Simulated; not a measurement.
# NbCo₂, first-principles data

NbCo$_{2}$:
```
NbCo2
1.0
    4.79196     0.00000     0.00000
   -2.39598     4.14996     0.00000
    0.00000     0.00000     7.89819
Nb Co
4 8
Cartesian
  0.00000   2.76664   3.47764
  2.39598   1.38332   4.42055
  2.39598   1.38332   7.42674
  0.00000   2.76664   0.47146
  0.00000   0.00000   3.94910
  0.00000   0.00000   0.00000
  3.57653   0.70173   1.97455
 -1.18055   3.44823   5.92364
  1.18055   3.44823   5.92364
  1.21543   0.70173   1.97455
  2.39598   2.74650   1.97455
  0.00000   1.40346   5.92364
```
The run is spin-polarised; directions of the spins, atom by atom: ↑ ↑ ↑ ↑ ↑ ↑ ↑ ↑ ↑ ↑ ↑ ↑.

Space group P6_3/mmc (No. 194); conventional cell a = 4.7920 Å, b = 4.7920 Å, c = 7.8982 Å, α = 90.00°, β = 90.00°, γ = 120.00°.

Method: DFT-r²SCAN with PAW potentials. The cell and atoms are relaxed at this level. Other levels are named where they apply.

### Cell and energy

- Volume per atom: 13.09 Å³
- Density: 8.91 g/cm³
- Formation energy from the elements (no fitted shifts): -0.068 eV/atom

### Electronic structure

Electronic character: metallic (no gap)
Density of states at the Fermi level: 1.3 states/eV per atom (mean over ±0.08 eV)

### Magnetism

* **Magnetic order**: ferromagnetic
* **Net moment**: 1.27 μB per atom

### Mechanics

- Bulk modulus (Birch–Murnaghan fit) = 186 GPa
- Pressure derivative B′ = 2.2

### Charges

Bader charges: Nb +0.88, Co -0.46 to -0.43 e

The first step of the workflow began from a Materials Project structure, measured or hypothetical; the Crystallography Open Database copy checked does not list it. COD files the formula under space group No. 227. Its standing as an ambient phase is unchecked. The r²SCAN relaxation kept the symmetry of its start; whether a distortion lowers the energy is not shown. Spin order of the final state: ferromagnetic, chosen from 3 collinear starts compared on coarse meshes (ties went to the first, and starts can fall back to one state), not a proven ground state. Other orbital occupations within this spin state were not tried. For itinerant 3d metals, meta-GGAs of the SCAN family and hybrids are commonly reported to give too large moments. Axis ratios of metals converge slowly with the k-mesh, so a and c are less sure than the volume. The references are the lowest solids computed at this level, not always the standard phases. Scalar-relativistic: spin–orbit coupling is off unless named, which matters more the heavier the elements.

Potentials: the later of the program's two PAW sets.
